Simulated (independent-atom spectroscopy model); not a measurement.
**MgTi₂Nb₂Pb₅O₁₅: ion backscattering**

Material: MgTi₂Nb₂Pb₅O₁₅, density 7.707 g/cm³ (from a DFT-relaxed cell). Calculated for a thin film: kinematic factor at the mean atomic weight, Rutherford cross section in the laboratory frame with L'Ecuyer screening, area = atoms × cross section. Energy loss, isotope splitting and nuclear resonances are left out, resolution is ideal, and atoms about as light as the ion give no peak.

Conditions: 2 MeV ⁷Li ions, scattering angle 160°.

```csv
energy (keV),assignment,relative intensity,kinematic factor,cross section (b/sr)
321,O,2.0,0.1607,0.132
631,Mg,0.37,0.3155,0.378
1128,Ti,2.8,0.5639,1.43
1491,Nb,10.1,0.7456,5.10
1754,Pb,100.0,0.8769,20.2
```

Problem. How do the shares of the listed intensity compare with the atomic fractions?

Solution. Pb: 86.8 % of the intensity, 20.0 % of the atoms; Nb: 8.7 % of the intensity, 8.0 % of the atoms; Ti: 2.5 % of the intensity, 8.0 % of the atoms; O: 1.7 % of the intensity, 60.0 % of the atoms; Mg: 0.3 % of the intensity, 4.0 % of the atoms. The Rutherford cross section grows roughly as Z².
